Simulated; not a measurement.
Crystals of one structure type (CsCl type) and one family of elements, relaxed and computed with DFT-PBEsol with PAW potentials.

| crystal | V (Å³/atom) | highest Γ mode, no LO–TO term (cm⁻¹) |
|---|---|---|
| ScCu | 16.53 | ? |
| ScAu | 18.91 | 151 |
| YCu | 20.08 | 147 |
| YAu | 22.36 | 106 |

**Question.** Fit a straight line to ln ω against ln V and predict the withheld value.

**Answer.** Least squares on the 3 shown rows: ln ω = -2.22 × ln V + (11.585), with a scatter of 5 %. For ScCu this gives 212. The run itself gave 194. That is outside the scatter, but a line with two constants fitted to 3 rows has a scatter that looks too small, and ScCu lies below their range of volumes. So the miss alone doesn't show that ScCu is unusual. The line also leaves out the atoms' masses.

Standing as an ambient phase not checked: ScCu, CsCl type; ScAu, CsCl type; YCu, CsCl type; YAu, CsCl type. All cells were relaxed under the symmetry of their starts (and spin orders); stability against distortions was not tested throughout. Rows with no word on spin ran without spin polarisation. Scalar-relativistic: spin–orbit coupling is off unless named, which matters more the heavier the elements.

Potentials: the later of the program's two PAW sets.
